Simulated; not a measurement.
Rb$_{3}$NaW$_{2}$O$_{8}$:
```
Rb3NaW2O8
1.0
    6.14830     0.00000     0.00000
   -3.07415     5.32458     0.00000
    0.00000     0.00000     7.90222
Rb Na W O
3 1 2 8
Direct
  0.00000   0.00000   0.50000
  0.66667   0.33333   0.15791
  0.33333   0.66667   0.84209
  0.00000   0.00000   0.00000
  0.66667   0.33333   0.72206
  0.33333   0.66667   0.27794
  0.82290   0.64580   0.80400
  0.17710   0.35420   0.19600
  0.35420   0.17710   0.80400
  0.64580   0.82290   0.19600
  0.82290   0.17710   0.80400
  0.17710   0.82290   0.19600
  0.66667   0.33333   0.49811
  0.33333   0.66667   0.50189
```

Relaxed with r²SCAN.

Give charges and volumes of the independent atoms from Bader basins, plane-wave PAW r²SCAN.



| atom | Bader charge (e) | Bader volume (Å³) |
|---|---|---|
| Rb1 | +0.90 | 26.9 |
| Rb2 | +0.87 | 24.6 |
| Na4 | +0.90 | 8.7 |
| W5 | +2.87 | 11.6 |
| O7 | -1.17 | 18.2 |
| O13 | -1.14 | 20.6 |

Space group P-3m1. The first step of the workflow began from a Materials Project structure, measured or hypothetical; the Crystallography Open Database copy checked does not list it. Whether it is the stable phase at ambient conditions was not checked. The cell was relaxed with r²SCAN under the symmetry of its start; whether a distortion lowers the energy is not shown. The run is not spin-polarised. No Hubbard U is applied. Spin–orbit coupling is left out wherever it is not named.

Potentials: the later of the program's two PAW sets.
